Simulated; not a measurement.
### Question
Monolayer Ti3C2F2 (M3X2T2 MXene-type, P-3m1 in the vacuum cell, 7 atoms) is relaxed with DFT-PBE with PAW potentials. What in-plane lattice and thickness result?

### Answer
a = 3.075 Å; 7.21 Å between the outermost nuclei.

Electronic character: metallic. Work function: 4.72 eV. Highest zone-centre frequency: 20.74 THz. Dynamical stability at Γ: no clearly imaginary mode.

The layer was typed in or built on a layer type; whether it exists free-standing was not checked. Symmetry was held in the PBE relaxation. No spin polarisation was allowed. Without spin polarisation and U, an open-shell compound can come out a false metal. As this level gives no gap, phonon frequencies hold no LO–TO term and depend on the k-mesh and smearing (Fermi–Dirac, 0.1 eV here).

Potentials: the later of the program's two PAW sets.
